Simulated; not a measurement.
Values for one crystal, relaxed and computed with plane-wave PAW HSE06; other levels are named.

```yaml
volume_per_atom: 21.11 Å³
band_gap: 5.36 eV (indirect)
conduction_band_minimum: at Γ
Bulk modulus (Birch–Murnaghan fit): 27.1 GPa
valence_band_maximum: at M
Pressure derivative B′: 4.7
smallest_direct_gap_on_the_standard_path: 5.90 eV
```

Problem. Which compound is it?
A. MgS, rock salt
B. Mg2Si, fluorite or antifluorite type
C. NaCl, CsCl type
D. TePb, rock salt

Solution. C, NaCl, CsCl type

Space group Pm-3m (CsCl type). This is a known high-pressure phase of the composition, computed here at zero pressure and temperature. Symmetry was held in the HSE06 relaxation; its stability against distortions is not shown here. The hybrid was solved on a coarse mesh, the path and, where they were found, the r²SCAN edge points; its band edges are the extreme levels among these.

Potentials: the later of the program's two PAW sets.
